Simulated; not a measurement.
Does relaxation matter for the field gradients of MgFe₂Mo₂Cl₂O₈?

Start: a Materials Project structure (computed, not necessarily an observed phase), atoms as given.

Space group C2/m (No. 12); a = 10.0657, b = 10.0330, c = 5.1746 Å, β = 91.21°.

| site | Wyckoff | site symmetry | x | y | z |
| --- | --- | --- | --- | --- | --- |
| Mg | 2b | 2/m | 0.5000 | 0.0000 | 0.0000 |
| Fe | 4i | m | 0.2484 | 0.0000 | 0.6885 |
| Mo | 4h | 2 | 0.5000 | 0.2420 | 0.5000 |
| Cl | 4i | m | 0.2713 | 0.0000 | 0.1896 |
| O8 | 8j | 1 | 0.6189 | 0.6567 | 0.6629 |
| O9 | 8j | 1 | 0.4180 | 0.8649 | 0.7346 |

One atom of each set is listed; the run and its k-mesh use a cell of 15 atoms with edges of 7.11, 7.11, 5.17 Å.

The numbers come from a DFT calculation (PBE, plane waves and PAW, scalar-relativistic, collinear spin, 420 eV cutoff, Γ-centred 5×5×7 k-points, Fermi–Dirac smearing 0.05 eV). Start moments as typed (μB): 4 on each Fe, none on the rest.

The largest force at the start is 0.56 eV/Å. Relaxing the ions at fixed cell moves them by 0.068 Å at most (atom 8, O) and 0.045 Å rms. End positions:

Mg (0.5000, 0.0000, 0.0000)
Fe (0.2478, 0.0000, 0.6799)
Mo (0.5000, 0.2446, 0.5000)
Cl (0.2725, 0.0000, 0.1848)
O8 (0.6201, 0.6521, 0.6536)
O9 (0.4187, 0.8638, 0.7282)

```json
{"site": "Mg", "moved (Å)": "0.000", "first shell before": "4 O at 2.09 Å, 2 Cl at 2.52 Å", "first shell after": "4 O at 2.11 Å, 2 Cl at 2.50 Å", "V_zz before (10²¹ V/m²)": "1.37", "η before": "0.73"}
{"site": "Fe", "moved (Å)": "0.045", "first shell before": "4 O at 2.04–2.19 Å, 2 Cl at 2.60 Å", "first shell after": "4 O at 2.00–2.21 Å, 2 Cl at 2.58–2.62 Å", "V_zz before (10²¹ V/m²)": "11.13", "η before": "0.73"}
{"site": "Mo", "moved (Å)": "0.027", "first shell before": "4 O at 1.77–1.83 Å", "first shell after": "4 O at 1.77–1.81 Å", "V_zz before (10²¹ V/m²)": "-2.31", "η before": "0.36"}
{"site": "Cl", "moved (Å)": "0.028", "first shell before": "1 Mg at 2.52 Å, 2 Fe at 2.60 Å", "first shell after": "1 Mg at 2.50 Å, 2 Fe at 2.58–2.62 Å", "V_zz before (10²¹ V/m²)": "10.65", "η before": "0.60"}
{"site": "O8", "moved (Å)": "0.068", "first shell before": "1 Mo at 1.77 Å, 1 Fe at 2.04 Å, angle 154°", "first shell after": "1 Mo at 1.77 Å, 1 Fe at 2.00 Å, angle 156°", "V_zz before (10²¹ V/m²)": "3.50", "η before": "0.49"}
{"site": "O9", "moved (Å)": "0.036", "first shell before": "1 Mo at 1.83 Å, 1 Mg at 2.09 Å, 1 Fe at 2.19 Å", "first shell after": "1 Mo at 1.81 Å, 1 Mg at 2.11 Å, 1 Fe at 2.21 Å", "V_zz before (10²¹ V/m²)": "3.83", "η before": "0.41"}
```

Problem. How do the gradients change?

Solution. 

```tsv
site	V_zz after	η after	change of V_zz
Mg	-0.97	0.88	–
Fe	10.46	0.76	-0.67
Mo	-4.21	0.95	-1.90
Cl	10.45	0.62	-0.20
O8	3.72	0.47	+0.22
O9	3.76	0.49	-0.07
```

The largest change of V_zz along a kept axis is on Mo, from -2.31 to -4.21. In per cent, |V_zz| changes by -6 on Fe, +82 on Mo, -2 on Cl, -2 to +6 on O (all sites that start above 2). Where |V_zz| stays above 0.1 and the axes keep their order, η moves most on Mo, from 0.36 to 0.95. On Mg the largest principal value lies along another axis in the second run, so the two V_zz can't be compared directly.

With no gap above 0.1 eV, as in a metal, the gradients can converge slowly in k. Without spin–orbit coupling (the program notes it for Mo) the gradients can shift by some per cent, and by up to a factor of two, as the program warns. Semilocal functionals can leave a metal where correlation in the d or f shell opens a gap in the real compound, and that would change the values at and beside Fe and Mo. With these PAW files V_zz is typically within 2 to 3 % of all-electron values, but misses above 10 % occur on Fe. All moments are parallel here, as the start or the cell imposes; many such compounds order antiparallel, where fields and spin densities carried over to other atoms largely cancel. The magnetic order is the one that the run reached from its start moments, not necessarily the measured one.

Of two timed runs behind this (inputs of 15 atoms), the shorter needed 5.3 min of wall time and the longer 14 min, on one thread of Arm Neoverse V2. Launch command: `dft run input.yaml --threads 1 --pin off --max-ram 3072MiB --backend cpu --events-out ev --progress --plain --runs-dir out`. The hosts were shared, and the program was a development build.
